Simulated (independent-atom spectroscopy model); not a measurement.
Model calculation of the refractive index n = 1 − δ + i β from Henke atomic scattering factors, independent atoms; the tables cover 30 eV to 30 keV.

The intended calculation: Mn₂₃B₂C₄, density 7.804 g/cm³, photon energy 4510.8 eV.

Question: The run returned δ = 6.983e-02 and β = 2.501e-03. What was wrong with the input?

Answer: The density was typed in kg/m³, 1000 times too large, and δ and β scale with it. The sound input gives δ = 6.983e-05 and β = 2.501e-06. The typed input was:

```yaml
formula: Mn23B2C4
density: 7804   # g/cm3
photon_energy: 4510.8   # eV
```
